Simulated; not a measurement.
Input file for the program:

Input:
```yaml
crystal:
  lattice:
    - [3.2273580691, 0.0, 0.0]
    - [-1.6136790345, 2.7949740749, 0.0]
    - [0.0, 0.0, 34.0]
  periodic: [true, true, false]
  atoms:
    - { symbol: B, position: [0.3333333333, 0.6666666667, 0.5] }
    - { symbol: B, position: [0.6666666667, 0.3333333333, 0.5] }
    - { symbol: Y, position: [0.0, 0.0, 0.5554599676] }
    - { symbol: Y, position: [0.0, 0.0, 0.4445400324] }
kpoints:
  mp_grid: { grid: [24, 24, 1] }
hamiltonian:
  xc: r2scan
  dispersion: d4
  pseudopotentials: { kind: paw }
scf:
  occupations: { method: gaussian, width: 0.05 }
relax:
  f_tol: 0.005
  max_steps: 150
output:
  eigenvalues: true
  stress: true
  write_potential: true
  volumetric_format: []
```

Output (shortened):

```
WARN output.stress: scf.convergence.dr2_threshold = 2.5e-8 eV (the default of a walk held to its f_tol) is looser than the 4e-10 eV advised for a printed …
Pseudopotential: B, paw, valence charge 3
Pseudopotential: Y, paw, valence charge 11
Functional definition: r2SCAN
Crystal: 4 atoms, lattice volume = 306.693 Å³
Basis set: ecut = 500 eV, 7737 PW (Γ), exchange–correlation on 96×96×1000 points (64 copies of the dense FFT grid, shifted against one another)
Bands: 18, of which v1, the nominal top of the filled ones, is band 14 counted from 1 (13 counted from 0)
Symmetry: 24 space group operations
Space group: P6/mmm (ITA 191), of the structure as read, at distance tolerance 6.7e-5 Å
k-points: 61 of 576
SCF iter   1: F=—  HF=-8033.341532 eV  |F-HF|=—  |Δ(HF+E_count)|=         —  Δρ=4.92e-3  dr2=4.76e-1  dr2_τ=1.99e-1  ethr=1.77e-3  ⟨swp⟩=11.8  Hψ=8979  notcnv=0
preconditioner: auto → LDOS
SCF iter   2: F=—  HF=-8033.427232 eV  |F-HF|=—  |Δ(HF+E_count)|=   8.57e-2  Δρ=3.76e-3  dr2=1.01e-1  dr2_τ=6.27e-3  ethr=1.70e-3  ⟨swp⟩=3.5  Hψ=2747  notcnv=0  defer=6
SCF iter   3: F=—  HF=-8033.413985 eV  |F-HF|=—  |Δ(HF+E_count)|=   1.32e-2  Δρ=7.61e-4  dr2=1.58e-2  dr2_τ=2.48e-4  ethr=3.60e-4  ⟨swp⟩=3.7  Hψ=2702  notcnv=0  defer=6
SCF iter   4: F=—  HF=-8033.413179 eV  |F-HF|=—  |Δ(HF+E_count)|=   8.06e-4  Δρ=2.04e-4  dr2=1.01e-3  dr2_τ=1.48e-5  ethr=5.63e-5  ⟨swp⟩=2.9  Hψ=2301  notcnv=0  defer=6
SCF iter   5: F=—  HF=-8033.413617 eV  |F-HF|=—  |Δ(HF+E_count)|=   4.39e-4  Δρ=9.00e-5  dr2=1.56e-4  dr2_τ=9.10e-7  ethr=3.61e-6  ⟨swp⟩=3.3  Hψ=2150  notcnv=0  defer=6
SCF iter   6: F=—  HF=-8033.413720 eV  |F-HF|=—  |Δ(HF+E_count)|=   1.03e-4  Δρ=4.60e-5  dr2=1.50e-5  dr2_τ=8.69e-7  ethr=5.56e-7  ⟨swp⟩=3.7  Hψ=2151  notcnv=0  defer=6
SCF iter   7: F=—  HF=-8033.413737 eV  |F-HF|=—  |Δ(HF+E_count)|=   1.65e-5  Δρ=1.74e-5  dr2=1.64e-6  dr2_τ=1.46e-7  ethr=5.36e-8  ⟨swp⟩=3.7  Hψ=2477  notcnv=0  defer=6
SCF iter   8: F=-8033.413738 eV  HF=-8033.413739 eV  |F-HF|=1.54e-7  |Δ(HF+E_count)|=   1.78e-6  Δρ=5.02e-6  dr2=3.24e-7  dr2_τ=1.19e-8  ethr=2.23e-9  ⟨swp⟩=22.6  Hψ=13720  notcnv=0
SCF 1 converged in 8 iterations: F = -8033.413738 eV  dr2 = 3.24e-7
relax step   1: F+E_penalty+E_count = -8033.41373845 eV  Δ(F+E_penalty+E_count) = +0.000e0 eV  max|allowed force component| = 1.187e-1 eV/Å  Δτ_max = 0.0000 Å  (8 SCF iters, dr2 threshold 6.25e-7 eV, accepted)
Crystal: 4 atoms, lattice volume = 306.693 Å³
iter 1 solved again at ethr=1.04e-4 eV; its pass at ethr=3.10e-3 eV (dr2=2.92e-2 eV) is discarded
SCF iter   1: F=—  HF=-8033.355355 eV  |F-HF|=—  |Δ(HF+E_count)|=         —  Δρ=1.53e-3  dr2=2.67e-2  dr2_τ=1.12e-1  ethr=1.04e-4  ⟨swp⟩=2.9  Hψ=4487  notcnv=0  defer=6
preconditioner: auto → LDOS
SCF iter   2: F=—  HF=-8033.409376 eV  |F-HF|=—  |Δ(HF+E_count)|=   5.40e-2  Δρ=6.00e-4  dr2=4.24e-3  dr2_τ=1.79e-4  ethr=9.52e-5  ⟨swp⟩=3.7  Hψ=2819  notcnv=0  defer=6
SCF iter   3: F=—  HF=-8033.409541 eV  |F-HF|=—  |Δ(HF+E_count)|=   1.65e-4  Δρ=2.47e-4  dr2=3.77e-4  dr2_τ=2.26e-5  ethr=1.51e-5  ⟨swp⟩=3.2  Hψ=2403  notcnv=0  defer=6
SCF iter   4: F=—  HF=-8033.409572 eV  |F-HF|=—  |Δ(HF+E_count)|=   3.03e-5  Δρ=1.00e-4  dr2=6.21e-5  dr2_τ=4.22e-6  ethr=1.35e-6  ⟨swp⟩=3.0  Hψ=2275  notcnv=0  defer=6
SCF iter   5: F=—  HF=-8033.409583 eV  |F-HF|=—  |Δ(HF+E_count)|=   1.15e-5  Δρ=3.51e-5  dr2=1.85e-5  dr2_τ=5.66e-7  ethr=2.22e-7  ⟨swp⟩=3.1  Hψ=2250  notcnv=0  defer=6
SCF iter   6: F=—  HF=-8033.409586 eV  |F-HF|=—  |Δ(HF+E_count)|=   2.54e-6  Δρ=1.47e-5  dr2=3.45e-6  dr2_τ=1.08e-7  ethr=6.62e-8  ⟨swp⟩=3.7  Hψ=2142  notcnv=0  defer=6
SCF iter   7: F=-8033.409587 eV  HF=-8033.409587 eV  |F-HF|=1.41e-7  |Δ(HF+E_count)|=   1.14e-6  Δρ=6.48e-6  dr2=1.87e-7  dr2_τ=8.66e-9  ethr=3.14e-9  ⟨swp⟩=21.6  Hψ=13756  notcnv=0
SCF 2 converged in 7 iterations: F = -8033.409587 eV  dr2 = 1.87e-7
  Residual-converged pass: ⟨swp⟩=1.0  Hψ=1345  notcnv=0  max |occ|·‖R‖ = 7.0e-9 eV (tolerance 1.0e-8 eV)  dr2=1.87e-7  dr2_τ=8.66e-9  dr2_onsite=1.36e-9  max |Δocc| = 3.7e-10
relax step   2: F+E_penalty+E_count = -8033.40958682 eV  Δ(F+E_penalty+E_count) = +4.152e-3 eV  max|allowed force component| = 2.315e-1 eV/Å  Δτ_max = 0.0352 Å  (7 SCF iters, dr2 threshold 8.80e-7 eV, rejected (line search))
Crystal: 4 atoms, lattice volume = 306.693 Å³
SCF iter   1: F=—  HF=-8033.386953 eV  |F-HF|=—  |Δ(HF+E_count)|=         —  Δρ=1.13e-3  dr2=1.52e-2  dr2_τ=5.15e-2  ethr=4.39e-4  ⟨swp⟩=3.9  Hψ=2843  notcnv=0  defer=6
preconditioner: auto → LDOS
SCF iter   2: F=—  HF=-8033.414970 eV  |F-HF|=—  |Δ(HF+E_count)|=   2.80e-2  Δρ=4.91e-4  dr2=1.63e-3  dr2_τ=1.28e-4  ethr=5.44e-5  ⟨swp⟩=3.7  Hψ=3336  notcnv=0  defer=7
SCF iter   3: F=—  HF=-8033.415097 eV  |F-HF|=—  |Δ(HF+E_count)|=   1.27e-4  Δρ=1.75e-4  dr2=1.33e-4  dr2_τ=2.18e-5  ethr=5.83e-6  ⟨swp⟩=3.6  Hψ=2629  notcnv=0  defer=6
SCF iter   4: F=—  HF=-8033.415126 eV  |F-HF|=—  |Δ(HF+E_count)|=   2.87e-5  Δρ=6.03e-5  dr2=2.76e-5  dr2_τ=9.67e-7  ethr=4.77e-7  ⟨swp⟩=2.8  Hψ=2189  notcnv=0  defer=6
SCF iter   5: F=—  HF=-8033.415107 eV  |F-HF|=—  |Δ(HF+E_count)|=   1.87e-5  Δρ=2.49e-5  dr2=6.74e-6  dr2_τ=1.71e-7  ethr=9.86e-8  ⟨swp⟩=3.5  Hψ=2344  notcnv=0  defer=6
SCF iter   6: F=—  HF=-8033.415109 eV  |F-HF|=—  |Δ(HF+E_count)|=   1.59e-6  Δρ=1.24e-5  dr2=1.71e-6  dr2_τ=7.15e-8  ethr=2.41e-8  ⟨swp⟩=3.1  Hψ=2227  notcnv=0  defer=6
SCF iter   7: F=—  HF=-8033.415109 eV  |F-HF|=—  |Δ(HF+E_count)|=   4.58e-7  Δρ=5.18e-6  dr2=1.39e-7  dr2_τ=5.41e-9  ethr=6.10e-9  ⟨swp⟩=3.3  Hψ=2302  notcnv=0  defer=6
SCF iter   8: F=-8033.415109 eV  HF=-8033.415109 eV  |F-HF|=9.79e-9  |Δ(HF+E_count)|=   1.12e-7  Δρ=2.35e-6  dr2=2.80e-8  dr2_τ=1.53e-9  ethr=3.57e-10  ⟨swp⟩=19.3  Hψ=12382  notcnv=0
SCF 3 converged in 8 iterations: F = -8033.415109 eV  dr2 = 2.80e-8
relax step   3: F+E_penalty+E_count = -8033.41510922 eV  Δ(F+E_penalty+E_count) = -1.371e-3 eV  max|allowed force component| = 3.098e-3 eV/Å  Δτ_max = 0.0113 Å  (8 SCF iters, dr2 threshold 1.00e-7 eV, accepted)
Crystal: 4 atoms, lattice volume = 306.693 Å³
iter 1 solved again at ethr=9.99e-11 eV; its pass at ethr=3.10e-3 eV (dr2=2.80e-8 eV) is discarded
SCF iter   1: F=—  HF=-8033.415109 eV  |F-HF|=—  |Δ(HF+E_count)|=         —  Δρ=2.36e-6  dr2=2.81e-8  dr2_τ=1.54e-9  ethr=9.99e-11  ⟨swp⟩=1.0  Hψ=3660  notcnv=0
preconditioner: auto → LDOS
SCF iter   2: F=-8033.415109 eV  HF=-8033.415109 eV  |F-HF|=1.05e-9  |Δ(HF+E_count)|=   1.74e-8  Δρ=1.11e-6  dr2=9.62e-9  dr2_τ=5.03e-10  ethr=8.93e-11  ⟨swp⟩=11.8  Hψ=11251  notcnv=0
SCF 4 converged in 2 iterations: F = -8033.415109 eV  dr2 = 9.62e-9
relax step   4: F+E_penalty+E_count = -8033.41510922 eV  Δ(F+E_penalty+E_count) = -8.681e-9 eV  max|allowed force component| = 3.084e-3 eV/Å  Δτ_max = 0.0000 Å  (2 SCF iters, accepted)
Crystal: 4 atoms, lattice volume = 306.693 Å³
iter 1 solved again at ethr=3.45e-11 eV; its pass at ethr=3.10e-3 eV (dr2=9.65e-9 eV) is discarded
SCF iter   1: F=—  HF=-8033.415109 eV  |F-HF|=—  |Δ(HF+E_count)|=         —  Δρ=1.11e-6  dr2=9.62e-9  dr2_τ=5.03e-10  ethr=3.45e-11  ⟨swp⟩=1.0  Hψ=8422  notcnv=0
preconditioner: auto → LDOS
SCF iter   2: F=-8033.415109 eV  HF=-8033.415109 eV  |F-HF|=4.47e-10  |Δ(HF+E_count)|=   4.60e-9  Δρ=7.39e-7  dr2=3.91e-9  dr2_τ=2.37e-10  ethr=3.43e-11  ⟨swp⟩=14.0  Hψ=10538  notcnv=0
SCF 5 converged in 2 iterations: F = -8033.415109 eV  dr2 = 3.91e-9
WARN: The output density's exchange-correlation potential varies sharply where the density is thin …
the relaxation is at rest under the 24 symmetry operations that the run kept from its start: a minimum is not shown …
SCF converged after 2 iterations
Stability not checked: this state was not tested for a lower state beside it, because too few of the mixer's solves of this state at the end of the SCF gave a …
Free energy (F): -8033.415109 eV
Harris-Foulkes:  -8033.415109 eV  (|F-HF|=4.47e-10)
Internal energy: -8033.411003 eV  (E = F + TS)
E sigma→0 (E₀):  -8033.413056 eV
Entropy (-TS):   -0.004106 eV (-1.027 meV/atom)
Fermi energy:    -3.841836 eV
--- Per-component energies (eV) ---
  E_band       = -607.506849
  E_kinetic    = 712.493442
  E_local      = -51961.926610  (includes V_loc(G=0)·N_el)
  E_nonlocal   = 122.468889
  E_hartree    = 25562.938553
  E_xc         = -400.535972
  E_vxc        = -529.587467  (∫ρ·V_xc dr)
  E_paw        = -5843.753908  (= ΣΔE_a)
  E_vpaw       = -105.351767  (= ΣTr[D̂ρ^β])
  E_aug_tail   = 0.000004  (compensation charges beyond the density's cutoff)
  E_vtau       = 28.509613  (kinetic-family band-sum trace: ∫τ·v_τ [+ j·A + Jᵃ·Aᵃ] dr)
  E_ewald      = 23775.533674
  E_disp       = -0.284283  (pairwise vdW)
  E_core_change = -0.344791  (= ΣΔE_core)
  E_smearing   = -0.004106  (= −TS)
  E_closure    = 0.000000  (closes the sum)
  Σ components = -8033.415109   (vs F -8033.415109, Δ=0.00e0)
  [band-id]    e_kinetic+e_local+e_nonlocal+2·e_hartree+e_vxc+e_vpaw+e_augmentation_tail+e_vtau = -607.516790   (vs E_band -607.506849, Δ=-9.94e-3)
--- Forces (eV/Å), atoms counted from 1 ---
  atom   1  B      0.00000000     0.00000000     0.00000000
  atom   2  B      0.00000000     0.00000000     0.00000000
  atom   3  Y      0.00000000     0.00000000     0.00307548
  atom   4  Y      0.00000000     0.00000000    -0.00307548
  max |Σ_I F_I| component: 3.70e-17 eV/Å
--- 2D stress c σ (N/m, compression-positive) ---
        4.083117       0.000000       0.000000
        0.000000       4.083117       0.000000
        0.000000       0.000000       0.000000
  P = ½ c Tr σ = 4.0831 N/m
--- Band table (eV; the first three rows and the last of 61) ---
  k-point 0: bands = ["-47.6511", "-47.6431", "-27.3253", "-27.1258", "-26.4513", "-26.4513", "-26.4406", "-26.4406", "-15.2559", "-9.1128", "-6.3384", "-4.7302", "-4.7302", "-4.4947", "-3.9313", "-2.6010", "-1.4406", "-1.4406"]
  k-point 1: bands = ["-47.6483", "-47.6402", "-27.3206", "-27.1220", "-26.4745", "-26.4633", "-26.4562", "-26.4453", "-15.2299", "-9.0620", "-6.2912", "-4.8896", "-4.7773", "-4.4971", "-3.9169", "-2.5811", "-1.5770", "-1.3874"]
  k-point 2: bands = ["-47.6398", "-47.6318", "-27.3069", "-27.1108", "-26.5419", "-26.5293", "-26.4704", "-26.4592", "-15.1529", "-8.9137", "-6.1587", "-5.3149", "-4.9127", "-4.5055", "-3.8699", "-2.5245", "-1.9209", "-1.2287"]
  k-point 60: bands = ["-47.4569", "-47.4501", "-27.3238", "-27.3238", "-27.2932", "-27.2932", "-26.9931", "-26.8651", "-11.5707", "-11.5707", "-8.9075", "-5.4688", "-5.4688", "-3.0893", "-3.0893", "-2.9261", "-2.9261", "0.3277"]
--- Relaxed structure (4 steps of the walk, 3 accepted, 0 SCFs on fresh bases) ---
  F+E_penalty+E_count = -8033.41510922 eV   max|allowed force component| = 3.084e-3 eV/Å
  cell:  # Å, volume = 306.6930 Å³
    - [3.22735806907154, -2.8867496384152517e-11, 0.0]
    - [-1.61367903451077, 2.7949740749390806, 0.0]
    - [0.0, 0.0, 34.0]
  atoms:
    - { symbol: B, position: [0.33333333333333337, 0.6666666666666667, 0.5] }
    - { symbol: B, position: [0.6666666666666665, 0.33333333333333337, 0.5] }
    - { symbol: Y, position: [0.0, 0.0, 0.555792244342342] }
    - { symbol: Y, position: [0.0, 0.0, 0.44420775565765813] }
```

Cost: roughly 2.8 core-minutes on shared cores.

This run is a variant of the relaxed cell: strain -2 % along x, -2 % along y, atoms relaxed.

The layer was typed in or built on a layer type; whether it exists free-standing was not checked. The strained cell keeps its size and symmetry.

Potentials: the later of the program's two PAW sets.

The program is a plane-wave DFT code.
